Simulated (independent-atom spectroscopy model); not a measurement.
Peak areas are calculated for a homogeneous solid (computed cross sections, dipole angular factors, TPP-2M paths, tabulated binding energies of the elements, no chemical shifts). The TPP-2M gap parameter is set to 0, which shortens the paths if the solid is an insulator. Listed are full shells bound by more than 14 eV, with kinetic energy above 150 eV and area above 1 % of the strongest (a doublet is listed only if both partners pass the cuts on binding and kinetic energy, and then whole if its stronger partner passes 1 %); Auger lines and the 2s levels of N, O and F are left out, and shallow levels are bands in real solids. Conditions: photon energy 1253.6 eV, 90° between source and analyser; density 3.479 g/cm³.

Task: Every element of the compound shows at least one peak. Which elements are present, and in what ratio?

| binding energy (eV) | relative intensity |
| --- | --- |
| 18.0 | 3.2 |
| 22.7 | 1.5 |
| 42.2 | 5.0 |
| 74.1 | 2.5 |
| 77.5 | 24.7 |
| 79.8 | 17.1 |
| 161.3 | 18.3 |
| 172.4 | 8.7 |
| 200.0 | 24.1 |
| 202.0 | 12.3 |
| 232.3 | 7.6 |
| 270.0 | 25.1 |
| 574.1 | 21.7 |
| 583.8 | 11.1 |
| 696.0 | 9.1 |
| 726.6 | 100.0 |
| 740.5 | 67.0 |
| 1003.0 | 25.1 |
| 1071.0 | 9.1 |

In this model the signal per atom, relative to the largest, is 0.125 for the peak at 270.0, 1.00 for the peak at 726.6, 0.434 for the peak at 574.1.

Result: Cs₂CrCl₄. Assignments: 18.0 Cl 3s, 22.7 Cs 5s, 42.2 Cr 3p, 74.1 Cr 3s, 77.5 Cs 4d5/2, 79.8 Cs 4d3/2, 161.3 Cs 4p3/2, 172.4 Cs 4p1/2, 200.0 Cl 2p3/2, 202.0 Cl 2p1/2, 232.3 Cs 4s, 270.0 Cl 2s, 574.1 Cr 2p3/2, 583.8 Cr 2p1/2, 696.0 Cr 2s, 726.6 Cs 3d5/2, 740.5 Cs 3d3/2, 1003.0 Cs 3p3/2, 1071.0 Cs 3p1/2. Intensity over signal per atom gives Cl 25.1/0.125 ≈ 200, Cs 100.0/1.00 ≈ 100, Cr 21.7/0.434 ≈ 50, in the ratio 4 : 2 : 1.
